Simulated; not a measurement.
A starting guess for LiBr:

```
CELL_PARAMETERS angstrom
      0.00000     2.75065     2.75065
      2.75065     0.00000     2.75065
      2.75065     2.75065     0.00000
ATOMIC_POSITIONS crystal
  Li 0.00000 0.00000 0.00000
  Br 0.50000 0.50000 0.50000
```

Problem. What pressure does PBEsol (plane waves, PAW) find here?

Solution. -1.3 GPa.

Problem. Cell and atoms are relaxed under the start's symmetry. What changes?

Solution. The volume shrinks by 4.8 % and the energy changes by -4 meV/atom; space group Fm-3m. Structure at the end of this relaxation, on an 8×8×8 k-mesh:
```
CELL_PARAMETERS angstrom
      0.00000     2.70614     2.70614
      2.70614     0.00000     2.70614
      2.70614     2.70614     0.00000
ATOMIC_POSITIONS crystal
  Li 0.00000 0.00000 0.00000
  Br 0.50000 0.50000 0.50000
```

The cell was relaxed with PBEsol under the symmetry of its start.

Potentials: the later of the program's two PAW sets.
